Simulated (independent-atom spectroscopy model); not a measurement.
Calculated: angle-resolved photoelectron peak ratio of a uniform film on a substrate, with effective attenuation lengths from TPP-2M inelastic mean free paths (nominal band gaps) corrected for elastic scattering by the single-scattering albedo, Dirac-Hartree-Slater cross sections, magic-angle geometry in the dipole approximation. Angles are from the surface normal. Film TiO₂ (4.1 g/cm³) on Si (2.33 g/cm³), photon energy 9251.7 eV, peaks Ti 1s (film) and Si 1s (substrate).

Attenuation lengths: 6.46 nm for the film peak in the film, 10.4 nm for the substrate peak in the film and 12.1 nm in the substrate.

Problem. The model is R = R∞·[1 − exp(−d/(L_f cos θ))]/exp(−d/(L_s cos θ)), with L_f and L_s the lengths of the film and substrate peaks in the film, and R∞ = 1.782 the ratio of the two bulk signals. How thick is the film?

| emission angle (°) | film/substrate ratio |
| --- | --- |
| 0 | 4.75 |
| 10 | 4.86 |
| 20 | 5.22 |
| 30 | 5.94 |
| 40 | 7.29 |
| 45 | 8.41 |
| 50 | 10.1 |
| 55 | 12.7 |

Solution. d = 12 nm. At normal emission 1 − exp(−d/L_f) = 0.844 and exp(−d/L_s) = 0.316, which gives R ≈ 4.75.
